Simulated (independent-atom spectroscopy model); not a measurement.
Calculated: angle-resolved photoelectron peak ratio of a uniform film on a substrate, with effective attenuation lengths from TPP-2M inelastic mean free paths (nominal band gaps) corrected for elastic scattering by the single-scattering albedo, Dirac-Hartree-Slater cross sections, magic-angle geometry in the dipole approximation. Angles are from the surface normal. Film In (6.73 g/cm³) on GaAs (5.32 g/cm³), photon energy 9251.7 eV, peaks In 2p3/2 (film) and As 2s (substrate).

Attenuation lengths: 8.93 nm for the film peak in the film, 12.1 nm for the substrate peak in the film and 11.0 nm in the substrate.

Q: The model is R = R∞·[1 − exp(−d/(L_f cos θ))]/exp(−d/(L_s cos θ)), with L_f and L_s the lengths of the film and substrate peaks in the film, and R∞ = 5.415 the ratio of the two bulk signals. How thick is the film?

```
emission angle (°)  film/substrate ratio
                 0                  12.1
                10                  12.4
                20                  13.4
                30                  15.2
                40                  18.7
                45                  21.5
                50                  25.7
                55                  32.4
```

A: d = 13 nm. At normal emission 1 − exp(−d/L_f) = 0.767 and exp(−d/L_s) = 0.342, which gives R ≈ 12.1.
